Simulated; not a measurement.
Ta₂N:
```xyz
9
Lattice="5.2642 0.0000 0.0000 -2.6321 4.5589 0.0000 0.0000 0.0000 4.9113" Properties=species:S:1:pos:R:3 pbc="T T T"
Ta     1.7557     3.0410     3.6963
Ta     0.8764     1.5179     1.2149
Ta     1.7528     0.0000     3.6963
Ta     3.5114     0.0000     1.2149
Ta    -0.8764     1.5179     3.6963
Ta    -1.7557     3.0410     1.2149
N      2.6321     1.5196     2.4556
N      0.0000     3.0393     2.4556
N      0.0000     0.0000     0.0000
```

This is the PBEsol-relaxed structure.

Problem. All from the unnamed program at the PBEsol level (PAW), unless another level is named. Give the electronic character.

Solution. metallic (no gap).

Problem. Give the formation energy from the elements (no fitted shifts).

Solution. -1.06 eV/atom.

Problem. Next, the density of states at the Fermi level?

Solution. 0.32 states/eV per atom (mean over ±0.08 eV).

Problem. Predict the gap with spin–orbit coupling.

Solution. none (metallic).

Space group P-31m. The first step of the workflow began from a Materials Project structure, measured or hypothetical; the Crystallography Open Database copy checked does not list it. Its standing as an ambient phase is unchecked. The cell was relaxed with PBEsol under the symmetry of its start; whether a distortion lowers the energy is not shown. No spin polarisation was allowed. With an odd number of electrons in the cell and no spin polarisation, the count alone makes it a metal. The references are the lowest solids computed at this level, not always the standard phases (solids in place of the gases). Spin–orbit coupling is left out wherever it is not named.

Potentials: the earlier of the program's two PAW sets. The files were generated under PBE; for other functionals the program regenerates the frozen cores, and for LDA and PBEsol the local potential too.
